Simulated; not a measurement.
Crystals of one structure type (zinc blende), relaxed and computed with PBEsol in a plane-wave PAW code; HSE06 gaps on those cells.

```json
[
 {"crystal": "BeS", "a (Å)": "4.838", "gap (eV)": "2.91", "K_Hill (GPa)": "97.2", "Θ_D (K)": "715", "G_Hill (GPa)": "66.3", "HSE06 gap (eV)": "4.04"},
 {"crystal": "BeSe", "a (Å)": "5.129", "gap (eV)": "2.47", "K_Hill (GPa)": "79.5", "Θ_D (K)": "453", "G_Hill (GPa)": "53.9", "HSE06 gap (eV)": "3.45"},
 {"crystal": "ZnS", "a (Å)": "5.357", "gap (eV)": "2.09", "K_Hill (GPa)": "78.9", "Θ_D (K)": "357", "G_Hill (GPa)": "34.7", "HSE06 gap (eV)": "3.46"},
 {"crystal": "BeTe", "a (Å)": "5.604", "gap (eV)": "1.84", "K_Hill (GPa)": "60.4", "Θ_D (K)": "332", "G_Hill (GPa)": "41.0", "HSE06 gap (eV)": "2.62"}
]
```

All cells were relaxed under the symmetry of their starts (and spin orders); stability against distortions was not tested throughout. Spin–orbit coupling is left out wherever it is not named.

Potentials: the later of the program's two PAW sets.
